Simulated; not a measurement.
Given:

ZnCl2:
```yaml
crystal:
  lattice:
    - [-2.79673, 2.79673, 4.97447]
    - [2.79673, -2.79673, 4.97447]
    - [2.79673, 2.79673, -4.97447]
  atoms:
    - { symbol: Zn, position: [0.75000, 0.25000, 0.50000] }
    - { symbol: Zn, position: [0.00000, 0.00000, 0.00000] }
    - { symbol: Cl, position: [0.10340, 0.12500, 0.47840] }
    - { symbol: Cl, position: [0.87500, 0.35340, 0.97840] }
    - { symbol: Cl, position: [0.64660, 0.62500, 0.52160] }
    - { symbol: Cl, position: [0.37500, 0.89660, 0.02160] }
```

This is the PBEsol-relaxed structure.

Question: All from DFT-PBEsol with PAW potentials, unless another level is named. Estimate the formation energy from the elements (no fitted shifts).

Answer: -1.12 eV/atom.

Question: Next, the band gap?

Answer: 4.06 eV (direct).

Question: And the hole effective mass?

Answer: 0.68, 1.7, 1.7 mₑ (principal values).

Question: Give the valence-band maximum.

Answer: at Γ.

Space group I-42d. Its axis ratio c/a = 1.78 departs by over 6 % from that of the usual cell of this phase: another minimum, or an error of the functional. Symmetry was held in the PBEsol relaxation; its stability against distortions is not shown here. The references are the lowest solids computed at this level, not always the standard phases (solids in place of the gases).

Potentials: the later of the program's two PAW sets.
